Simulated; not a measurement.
Input:

Input:
```yaml
crystal:
  lattice:
    - [3.2779864582, 0.0, 0.0]
    - [-1.6389932291, 2.838819546, 0.0]
    - [0.0, 0.0, 11.383]
  atoms:
    - { symbol: Hf, position: [0.6666666667, 0.3333333333, 0.89981] }
    - { symbol: Hf, position: [0.3333333333, 0.6666666667, 0.10019] }
    - { symbol: Hf, position: [0.3333333333, 0.6666666667, 0.39981] }
    - { symbol: Hf, position: [0.6666666667, 0.3333333333, 0.60019] }
    - { symbol: O, position: [0.0, 0.0, 0.75] }
    - { symbol: O, position: [0.0, 0.0, 0.25] }
kpoints:
  mp_grid: { grid: [8, 8, 2] }
basis: { xc_grid: 2 }
hamiltonian:
  xc: pbesol
  pseudopotentials: { paw: { folder: ./paw }, kind: paw }
scf:
  occupations: { method: gaussian, width: 0.05 }
relax:
  f_tol: 0.02
  max_steps: 150
  cell: {}
output: { eigenvalues: true }
```

Output (shortened):

```
Pseudopotential: Hf, paw, valence charge 26
Pseudopotential: O, paw, valence charge 6
Functional definition: PBEsol
Crystal: 6 atoms, lattice volume = 105.926 Å³
Basis set: ecut = 420 eV, 2091 PW (Γ), exchange–correlation on 48×48×160 points (8 copies of the dense FFT grid, shifted against one another)
Bands: 70, of which v1, the nominal top of the filled ones, is band 58 counted from 1 (57 counted from 0)
Symmetry: 24 space group operations
Space group: P63/mmc (ITA 194), of the structure as read, at distance tolerance 4.7e-5 Å
k-points: 20 of 128
SCF 1 converged in 11 iterations: F = -63520.060388 eV  dr2 = 7.85e-9
relax step   1: F+E_penalty+E_count = -63520.06038815 eV  Δ(F+E_penalty+E_count) = +0.000e0 eV  max|allowed force component| = 1.922e0 eV/Å  Δτ_max = 0.0000 Å  P = -16.795 GPa  Ω = 105.926 Å³  (11 SCF iters, dr2 threshold 1.00e-7 eV, accepted)
Crystal: 6 atoms, lattice volume = 92.366 Å³
Basis set: ecut = 420 eV, 1801 PW (Γ), exchange–correlation on 48×48×160 points (8 copies of the dense FFT grid, shifted against one another)
the last iteration of the SCF fills more bands at one k-point than at another …
SCF 2 converged in 8 iterations: F = -63521.521068 eV  dr2 = 6.86e-8
relax step   2: F+E_penalty+E_count = -63521.52106770 eV  Δ(F+E_penalty+E_count) = -1.461e0 eV  max|allowed force component| = 6.991e-1 eV/Å  Δτ_max = 0.1522 Å  P = -1.812 GPa  Ω = 92.366 Å³  energy of the carried Pulay correction = +1.646e-2 eV  (8 SCF …
Crystal: 6 atoms, lattice volume = 83.829 Å³
Basis set: ecut = 420 eV, 1631 PW (Γ), exchange–correlation on 48×48×160 points (8 copies of the dense FFT grid, shifted against one another)
the last iteration of the SCF fills more bands at one k-point than at another …
SCF 3 converged in 9 iterations: F = -63520.622956 eV  dr2 = 9.29e-8
relax step   3: F+E_penalty+E_count = -63520.62295640 eV  Δ(F+E_penalty+E_count) = +8.981e-1 eV  max|allowed force component| = 2.897e0 eV/Å  Δτ_max = 0.1170 Å  P = +21.164 GPa  Ω = 83.829 Å³  energy of the carried Pulay correction = +2.804e-2 eV  (9 SCF …
Crystal: 6 atoms, lattice volume = 92.082 Å³
Basis set: ecut = 420 eV, 1777 PW (Γ), exchange–correlation on 48×48×160 points (8 copies of the dense FFT grid, shifted against one another)
SCF 4 converged in 11 iterations: F = -63521.560939 eV  dr2 = 5.64e-11
relax step   4: F+E_penalty+E_count = -63521.56093946 eV  Δ(F+E_penalty+E_count) = -3.987e-2 eV  max|allowed force component| = 2.075e-2 eV/Å  Δτ_max = 0.0286 Å  P = -1.345 GPa  Ω = 92.082 Å³  energy of the carried Pulay correction = +1.683e-2 eV  (11 SCF iters, accepted)
Crystal: 6 atoms, lattice volume = 91.428 Å³
Basis set: ecut = 420 eV, 1753 PW (Γ), exchange–correlation on 48×48×160 points (8 copies of the dense FFT grid, shifted against one another)
SCF 5 converged in 6 iterations: F = -63521.564808 eV  dr2 = 4.81e-8
relax step   5: F+E_penalty+E_count = -63521.56480791 eV  Δ(F+E_penalty+E_count) = -3.868e-3 eV  max|allowed force component| = 6.619e-3 eV/Å  Δτ_max = 0.0007 Å  P = -0.065 GPa  Ω = 91.428 Å³  energy of the carried Pulay correction = +1.768e-2 eV  (6 SCF …
Crystal: 6 atoms, lattice volume = 91.398 Å³
Basis set: ecut = 420 eV, 1751 PW (Γ), exchange–correlation on 48×48×160 points (8 copies of the dense FFT grid, shifted against one another)
SCF 6 converged in 6 iterations: F = -63521.564871 eV  dr2 = 5.86e-10
relax step   6: F+E_penalty+E_count = -63521.56487105 eV  Δ(F+E_penalty+E_count) = -6.314e-5 eV  max|allowed force component| = 1.688e-3 eV/Å  Δτ_max = 0.0003 Å  P = +0.000 GPa  Ω = 91.398 Å³  energy of the carried Pulay correction = +1.772e-2 eV  (6 SCF …
Crystal: 6 atoms, lattice volume = 91.398 Å³
Basis set: ecut = 420 eV, 1751 PW (Γ), exchange–correlation on 48×48×144 points (8 copies of the dense FFT grid, shifted against one another)
SCF 7 converged in 7 iterations: F = -63521.555663 eV  dr2 = 9.81e-12
relax step   7: F+E_penalty+E_count = -63521.55566284 eV  Δ(F+E_penalty+E_count) = +9.208e-3 eV  max|allowed force component| = 1.910e-3 eV/Å  Δτ_max = 0.0000 Å  P = -0.156 GPa  Ω = 91.398 Å³  stress off target by 1.74e-1 GPa  SCF on the basis re-selected at …
Crystal: 6 atoms, lattice volume = 91.320 Å³
SCF 8 converged in 6 iterations: F = -63521.555808 eV  dr2 = 5.74e-10
relax step   8: F+E_penalty+E_count = -63521.55580794 eV  Δ(F+E_penalty+E_count) = -1.451e-4 eV  max|allowed force component| = 4.239e-4 eV/Å  Δτ_max = 0.0001 Å  P = +0.002 GPa  Ω = 91.320 Å³  energy of the carried Pulay correction = +1.070e-4 eV  (6 SCF …
Crystal: 6 atoms, lattice volume = 91.320 Å³
SCF 9 converged in 8 iterations: F = -63521.555727 eV  dr2 = 2.03e-15
relax step   9: F+E_penalty+E_count = -63521.55572703 eV  Δ(F+E_penalty+E_count) = +8.091e-5 eV  max|allowed force component| = 4.188e-4 eV/Å  Δτ_max = 0.0000 Å  P = +0.000 GPa  Ω = 91.320 Å³  stress off target by 6.37e-3 GPa  SCF on the basis re-selected at …
SCF converged after 8 iterations
Stability not checked: this state was not tested for a lower state beside it, because too few of the mixer's solves of this state at the end of the SCF gave a …
Free energy (F): -63521.555727 eV
Harris-Foulkes:  -63521.555727 eV  (|F-HF|=7.28e-12)
Internal energy: -63521.552107 eV  (E = F + TS)
E sigma→0 (E₀):  -63521.553917 eV
Entropy (-TS):   -0.003620 eV (-0.603 meV/atom)
Fermi energy:    19.548274 eV
--- Per-component energies (eV) ---
  E_band       = 194.911014
  E_kinetic    = 1977.931566
  E_local      = -24778.110396  (includes V_loc(G=0)·N_el)
  E_nonlocal   = 368.535281
  E_hartree    = 12082.779609
  E_xc         = -1202.690821
  E_vxc        = -1203.934833  (∫ρ·V_xc dr)
  E_paw        = -30618.706185  (= ΣΔE_a)
  E_vpaw       = -335.071527  (= ΣTr[D̂ρ^β])
  E_aug_tail   = 0.001707  (compensation charges beyond the density's cutoff)
  E_ewald      = -21356.367669
  E_core_change = 5.074800  (= ΣΔE_core)
  E_smearing   = -0.003620  (= −TS)
  E_closure    = 0.000000  (closes the sum)
  Σ components = -63521.555727   (vs F -63521.555727, Δ=0.00e0)
--- Forces (eV/Å), atoms counted from 1 ---
  atom   1  Hf     0.00000000     0.00000000    -0.00041885
  atom   2  Hf     0.00000000     0.00000000     0.00041885
  atom   3  Hf     0.00000000     0.00000000    -0.00041885
  atom   4  Hf     0.00000000     0.00000000     0.00041885
  atom   5  O      0.00000000     0.00000000     0.00000000
  atom   6  O      0.00000000     0.00000000     0.00000000
  max |Σ_I F_I| component: 4.63e-17 eV/Å
--- Stress (GPa, compression-positive) ---
        0.003851       0.000000       0.000000
        0.000000       0.003851       0.000000
        0.000000       0.000000      -0.006369
  P = ⅓ Tr σ = 0.0004 GPa (0.004 kbar)
--- Band table (eV; the first three rows and the last of 20) ---
  k-point 0: bands = ["-42.4339", "-42.4100", "-42.3734", "-42.3492", "-11.7863", "-11.3006", "-11.2155", "-10.7749", "-10.7749", "-10.7334", "-10.7334", "-10.6770", "-10.6770", "-10.6768", "-10.6346", "-10.6346", "-0.8679", "-0.7796", "7.6493", "7.6586", …
  k-point 1: bands = ["-42.4243", "-42.4243", "-42.3590", "-42.3590", "-11.6374", "-11.6374", "-10.8524", "-10.8524", "-10.7585", "-10.7585", "-10.7585", "-10.7585", "-10.6515", "-10.6515", "-10.6515", "-10.6515", "-0.8237", "-0.8237", "7.6519", "7.6519", …
  k-point 2: bands = ["-42.4246", "-42.4009", "-42.3682", "-42.3441", "-11.7401", "-11.2741", "-11.2397", "-10.8728", "-10.8603", "-10.8069", "-10.7980", "-10.7640", "-10.7374", "-10.6967", "-10.6528", "-10.6488", "-0.8000", "-0.7405", "7.6563", "7.6598", …
  k-point 19: bands = ["-42.3494", "-42.3494", "-42.3251", "-42.3251", "-11.4460", "-11.4460", "-11.4228", "-11.4228", "-11.2427", "-11.2427", "-11.1143", "-11.1143", "-10.9939", "-10.9939", "-10.7873", "-10.7873", "-0.4872", "-0.4872", "7.6685", "7.6685", …
--- Relaxed structure (7 steps of the walk, 6 accepted, 2 SCFs on fresh bases) ---
  F+E_penalty+E_count = -63521.55572703 eV   max|allowed force component| = 4.188e-4 eV/Å   (the final SCF, on the basis selected at the relaxed cell)
  cell:  # Å, volume = 91.3198 Å³
    - [3.129329684185165, 0.0, 0.0]
    - [-1.5646648420925826, 2.7100790033210873, -5.220589091590386e-18]
    - [0.0, -2.0933336785232346e-17, 10.76791494298867]
  atoms:
    - { symbol: Hf, position: [0.6666666666666665, 0.3333333333333333, 0.8890477820033149] }
    - { symbol: Hf, position: [0.3333333333333333, 0.6666666666666666, 0.11095221799668509] }
    - { symbol: Hf, position: [0.3333333333333333, 0.6666666666666666, 0.38904778200331486] }
    - { symbol: Hf, position: [0.6666666666666665, 0.3333333333333333, 0.6109522179966851] }
    - { symbol: O, position: [0.0, 0.0, 0.75] }
    - { symbol: O, position: [0.0, 0.0, 0.25] }
```

Cost: roughly 70 core-seconds on shared cores.

Space group P6_3/mmc. The start of the workflow was typed in or built on a structure type; neither database checked (COD, Materials Project) lists it. Its standing as an ambient phase is unchecked. Symmetry was held in the PBEsol relaxation; whether a distortion lowers the energy is not shown. The run is not spin-polarised. Scalar-relativistic: spin–orbit coupling is off unless named, which matters more the heavier the elements.

Potentials: the earlier of the program's two PAW sets. The files were generated under PBE; for other functionals the program regenerates the frozen cores, and for LDA and PBEsol the local potential too.

The program is a plane-wave DFT code.
